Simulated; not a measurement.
Input file for the program:

Input:
```yaml
crystal:
  lattice:
    - [0.0, 1.59716, 1.59716]
    - [1.59716, 0.0, 1.59716]
    - [1.59716, 1.59716, 0.0]
  atoms:
    - { symbol: Be, position: [0.0, 0.0, 0.0] }
kpoints:
  mp_grid: { grid: [18, 18, 18] }
basis: { xc_grid: 2 }
hamiltonian:
  xc: pbe
  pseudopotentials: { kind: paw }
scf:
  occupations: { method: gaussian, width: 0.1 }
relax:
  f_tol: 0.02
  max_steps: 150
  cell: {}
output: { eigenvalues: true }
```

Output (shortened):

```
Pseudopotential: Be, paw, valence charge 2
Functional definition: PBE
Crystal: 1 atoms, lattice volume = 8.148 Å³
Basis set: ecut = 420 eV, 169 PW (Γ), exchange–correlation on 32×32×32 points (8 copies of the dense FFT grid, shifted against one another)
Bands: 5, of which v1, the nominal top of the filled ones, is band 1 counted from 1 (0 counted from 0)
Symmetry: 48 space group operations
Space group: Fm-3m (ITA 225), of the structure as read, at distance tolerance 2.0e-5 Å
k-points: 195 of 5832
SCF iter   1: F=—  HF=-92.679673 eV  |F-HF|=—  |Δ(HF+E_count)|=         —  Δρ=1.19e-3  dr2=5.32e-5  ethr=1.77e-3  ⟨swp⟩=4.9  Hψ=9132  notcnv=0
preconditioner: auto → none
SCF iter   2: F=—  HF=-92.679696 eV  |F-HF|=—  |Δ(HF+E_count)|=   2.25e-5  Δρ=6.15e-4  dr2=1.41e-5  ethr=2.66e-6  ⟨swp⟩=1.4  Hψ=2620  notcnv=0
iter 3 did not close the SCF: its close was put off for the readings that it lacked (scf_convergence_deferred on its scf_iter line)
SCF iter   3: F=-92.679685 eV  HF=-92.679685 eV  |F-HF|=3.09e-9  |Δ(HF+E_count)|=   1.05e-5  Δρ=6.93e-6  dr2=2.22e-9  ethr=7.07e-7  ⟨swp⟩=1.0  Hψ=999  notcnv=0
iter 4 did not close the SCF: its close was put off for the readings that it lacked (scf_convergence_deferred on its scf_iter line)
SCF iter   4: F=-92.679685 eV  HF=-92.679685 eV  |F-HF|=3.19e-11  |Δ(HF+E_count)|=   1.51e-8  Δρ=1.03e-6  dr2=2.45e-11  ethr=1.11e-10  ⟨swp⟩=2.0  Hψ=1199  notcnv=0
iter 5 did not close the SCF: its close was put off for the readings that it lacked (scf_convergence_deferred on its scf_iter line)
SCF iter   5: F=-92.679685 eV  HF=-92.679685 eV  |F-HF|=4.55e-13  |Δ(HF+E_count)|=  3.33e-11  Δρ=1.21e-7  dr2=2.80e-13  ethr=1.23e-12  ⟨swp⟩=2.0  Hψ=1196  notcnv=0
SCF iter   6: F=-92.679685 eV  HF=-92.679685 eV  |F-HF|=0.00e0  |Δ(HF+E_count)|=  4.55e-13  Δρ=1.88e-8  dr2=8.97e-15  ethr=1.00e-12  ⟨swp⟩=1.0  Hψ=2364  notcnv=0
SCF 1 converged in 6 iterations: F = -92.679685 eV  dr2 = 8.97e-15
relax step   1: F+E_penalty+E_count = -92.67968510 eV  Δ(F+E_penalty+E_count) = +0.000e0 eV  max|allowed force component| = 0.000e0 eV/Å  Δτ_max = 0.0000 Å  P = -3.557 GPa  Ω = 8.148 Å³  (6 SCF iters, dr2 threshold 1.00e-7 eV, accepted)
Crystal: 1 atoms, lattice volume = 8.008 Å³
iter 1 solved again at ethr=1.50e-7 eV; its pass at ethr=3.10e-3 eV (dr2=3.00e-6 eV) is discarded
SCF iter   1: F=—  HF=-92.682003 eV  |F-HF|=—  |Δ(HF+E_count)|=         —  Δρ=3.54e-4  dr2=3.01e-6  ethr=1.50e-7  ⟨swp⟩=2.5  Hψ=9900  notcnv=0
preconditioner: auto → none
SCF iter   2: F=—  HF=-92.682004 eV  |F-HF|=—  |Δ(HF+E_count)|=   1.94e-6  Δρ=1.77e-4  dr2=7.15e-7  ethr=1.50e-7  ⟨swp⟩=2.0  Hψ=1170  notcnv=0
SCF iter   3: F=-92.682001 eV  HF=-92.682001 eV  |F-HF|=4.14e-11  |Δ(HF+E_count)|=   3.22e-6  Δρ=4.97e-6  dr2=9.22e-10  ethr=5.00e-9  ⟨swp⟩=2.0  Hψ=2745  notcnv=0
SCF 2 converged in 3 iterations: F = -92.682001 eV  dr2 = 9.22e-10
relax step   2: F+E_penalty+E_count = -92.68200127 eV  Δ(F+E_penalty+E_count) = -2.316e-3 eV  max|allowed force component| = 0.000e0 eV/Å  Δτ_max = 0.0000 Å  P = -1.616 GPa  Ω = 8.008 Å³  energy of the carried Pulay correction = +4.153e-5 eV  (3 SCF iters, …
Crystal: 1 atoms, lattice volume = 7.895 Å³
iter 1 solved again at ethr=9.07e-8 eV; its pass at ethr=3.10e-3 eV (dr2=1.81e-6 eV) is discarded
SCF iter   1: F=—  HF=-92.682602 eV  |F-HF|=—  |Δ(HF+E_count)|=         —  Δρ=2.89e-4  dr2=1.82e-6  ethr=9.07e-8  ⟨swp⟩=2.6  Hψ=9827  notcnv=0
preconditioner: auto → none
SCF iter   2: F=—  HF=-92.682605 eV  |F-HF|=—  |Δ(HF+E_count)|=   3.27e-6  Δρ=1.45e-4  dr2=4.40e-7  ethr=9.07e-8  ⟨swp⟩=2.0  Hψ=1171  notcnv=0
SCF iter   3: F=-92.682603 eV  HF=-92.682603 eV  |F-HF|=5.18e-11  |Δ(HF+E_count)|=   2.17e-6  Δρ=3.92e-6  dr2=5.88e-10  ethr=5.00e-9  ⟨swp⟩=2.0  Hψ=2733  notcnv=0
SCF 3 converged in 3 iterations: F = -92.682603 eV  dr2 = 5.88e-10
relax step   3: F+E_penalty+E_count = -92.68260267 eV  Δ(F+E_penalty+E_count) = -6.014e-4 eV  max|allowed force component| = 0.000e0 eV/Å  Δτ_max = 0.0000 Å  P = +0.021 GPa  Ω = 7.895 Å³  energy of the carried Pulay correction = +7.555e-5 eV  (3 SCF iters, …
Crystal: 1 atoms, lattice volume = 7.895 Å³
Basis set: ecut = 420 eV, 169 PW (Γ), exchange–correlation on 30×30×30 points (8 copies of the dense FFT grid, shifted against one another)
iter 1 solved again at ethr=5.61e-10 eV; its pass at ethr=3.10e-3 eV (dr2=1.12e-8 eV) is discarded
SCF iter   1: F=—  HF=-92.682514 eV  |F-HF|=—  |Δ(HF+E_count)|=         —  Δρ=2.63e-5  dr2=6.68e-9  ethr=5.61e-10  ⟨swp⟩=3.1  Hψ=12215  notcnv=0
preconditioner: auto → none
SCF iter   2: F=—  HF=-92.682534 eV  |F-HF|=—  |Δ(HF+E_count)|=   2.07e-5  Δρ=1.32e-5  dr2=1.66e-9  ethr=3.34e-10  ⟨swp⟩=2.0  Hψ=1171  notcnv=0
SCF iter   3: F=—  HF=-92.682534 eV  |F-HF|=—  |Δ(HF+E_count)|=   9.92e-9  Δρ=5.16e-7  dr2=1.03e-11  ethr=8.29e-11  ⟨swp⟩=2.0  Hψ=1173  notcnv=0
SCF iter   4: F=-92.682534 eV  HF=-92.682534 eV  |F-HF|=8.10e-13  |Δ(HF+E_count)|=  1.17e-12  Δρ=1.67e-7  dr2=7.80e-13  ethr=1.00e-12  ⟨swp⟩=4.0  Hψ=1962  notcnv=0
SCF 4 converged in 4 iterations: F = -92.682534 eV  dr2 = 7.80e-13
relax step   4: F+E_penalty+E_count = -92.68253423 eV  Δ(F+E_penalty+E_count) = +6.844e-5 eV  max|allowed force component| = 0.000e0 eV/Å  Δτ_max = 0.0000 Å  P = +0.013 GPa  Ω = 7.895 Å³  stress off target by 1.26e-2 GPa  SCF on the basis re-selected at this …
basis re-selected at this cell: Δ(F+E_penalty+E_count) = +6.844e-5 eV, ΔP = -0.009 GPa vs the last step
SCF converged after 4 iterations
Stability not checked: this state was not tested for a lower state beside it, because too few of the mixer's solves of this state at the end of the SCF gave a …
Free energy (F): -92.682534 eV
Harris-Foulkes:  -92.682534 eV  (|F-HF|=8.10e-13)
Internal energy: -92.681657 eV  (E = F + TS)
E sigma→0 (E₀):  -92.682096 eV
Entropy (-TS):   -0.000877 eV (-0.877 meV/atom)
Fermi energy:    8.749882 eV
--- Per-component energies (eV) ---
  E_band       = 6.235540
  E_kinetic    = 21.186425
  E_local      = 2.883714  (includes V_loc(G=0)·N_el)
  E_nonlocal   = 4.357081
  E_hartree    = 0.022334
  E_xc         = -19.795036
  E_vxc        = -20.822090  (∫ρ·V_xc dr)
  E_paw        = -59.561943  (= ΣΔE_a)
  E_vpaw       = -1.414259  (= ΣTr[D̂ρ^β])
  E_aug_tail   = -0.000001  (compensation charges beyond the density's cutoff)
  E_ewald      = -41.774232
  E_smearing   = -0.000877  (= −TS)
  E_closure    =  0.000000  (closes the sum)
  Σ components = -92.682534   (vs F -92.682534, Δ=0.00e0)
  [band-id]    e_kinetic+e_local+e_nonlocal+2·e_hartree+e_vxc+e_vpaw+e_augmentation_tail = 6.235540   (vs E_band 6.235540, Δ=-9.68e-8)
--- Forces (eV/Å), atoms counted from 1 ---
  atom   1  Be     0.00000000     0.00000000     0.00000000
  max |Σ_I F_I| component: 0.0 eV/Å
--- Stress (GPa, compression-positive) ---
        0.012616       0.000000       0.000000
        0.000000       0.012616       0.000000
        0.000000       0.000000       0.012616
  P = ⅓ Tr σ = 0.0126 GPa (0.126 kbar)
--- Band table (eV; the first three rows and the last of 195) ---
  k-point 0: bands = ["-3.2206", "28.0327", "28.0327", "28.0327", "37.6728"]
  k-point 1: bands = ["-3.1184", "27.2112", "27.8575", "27.8575", "36.5186"]
  k-point 2: bands = ["-2.8119", "25.0457", "27.4147", "27.4147", "35.8756"]
  k-point 194: bands = ["8.8397", "10.4347", "11.7843", "18.8041", "33.9284"]
--- Relaxed structure (3 steps of the walk, 3 accepted, 1 SCFs on fresh bases) ---
  F+E_penalty+E_count = -92.68253423 eV   max|allowed force component| = 0.000e0 eV/Å   (the final SCF, on the basis selected at the relaxed cell)
  cell:  # Å, volume = 7.8948 Å³
    - [0.0, 1.580409403422281, 1.580409403422281]
    - [1.580409403422281, 0.0, 1.580409403422281]
    - [1.580409403422281, 1.580409403422281, 0.0]
  atoms:
    - { symbol: Be, position: [0.0, 0.0, 0.0] }
```

Cost: around 8 core-seconds (rough) on shared cores.

The start of the workflow was typed in or built on a structure type; neither database checked (COD, Materials Project) lists it. It is not the phase usual at ambient conditions (space group No. 194). The PBE relaxation kept the symmetry of its start; its stability against distortions is not shown here.

Potentials: the later of the program's two PAW sets.

The program is a plane-wave DFT code.
